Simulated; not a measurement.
**Question.** Each is relaxed and computed with an electronic-structure code at the PBEsol level (PAW). Which is the only one with a gap?
(A) CaZn2Ge2, I4/mmm (Ge on 4e, Ca on 2a, Zn on 4d)
(B) Ti3Ge, I-4 (Ti on 8g, Ti on 8g, Ti on 8g, Ge on 8g)
(C) CoGe, rock salt
(D) Ge3N4, P6_3/m (Ge on 6h, N on 6h, N on 2c)

**Answer.** D, Ge3N4, P6_3/m (Ge on 6h, N on 6h, N on 2c). Ge3N4: gap 2.09 eV (direct); CoGe: metal; CaZn2Ge2: metal; Ti3Ge: metal. Constructed cells (a structure type filled with these elements, in neither database checked): CoGe, rock salt. Standing as an ambient phase not checked: CaZn2Ge2, I4/mmm (Ge on 4e, Ca on 2a, Zn on 4d); Ti3Ge, I-4 (Ti on 8g, Ti on 8g, Ti on 8g, Ge on 8g). Began spin-polarised and lost the moments: CoGe, rock salt. Unstable at this level: CoGe, rock salt; CaZn2Ge2, I4/mmm (Ge on 4e, Ca on 2a, Zn on 4d). All cells were relaxed under the symmetry of their starts (and spin orders); stability against distortions was not tested throughout. Rows with no word on spin ran without spin polarisation. Spin–orbit coupling is left out wherever it is not named.

Potentials: the later of the program's two PAW sets.
